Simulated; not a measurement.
BeTe (zinc blende, F-43m), PBE (plane waves, PAW), all energies at zero smearing, with the estimated change up to a 700 eV cutoff added, with one set of potentials and settings (totals compare only within such a set). Cell of 2 atoms (1 Be, 1 Te): -7073.446 eV.

```csv
element,reference phase,E (eV/atom)
Be,"P6_3/mmc, 2 atoms in the cell",-92.7620
Te,"P3_221, 3 atoms in the cell",-6979.9590
```

Formation energy per atom, worked out: (-7073.446 − 1×(-92.7620) − 1×(-6979.9590))/2 = -0.363 eV/atom (-35 kJ per mol of atoms), at 0 K, without zero-point energy or fitted corrections.

The PBE relaxation kept the symmetry of its start; of distortions, only those at the zone centre were tested. The volume moved by 30 % from the start of the relaxation. The references are the lowest solids computed at this level, not always the standard phases. Scalar-relativistic: spin–orbit coupling is off unless named, which matters more the heavier the elements.

Potentials: the later of the program's two PAW sets.
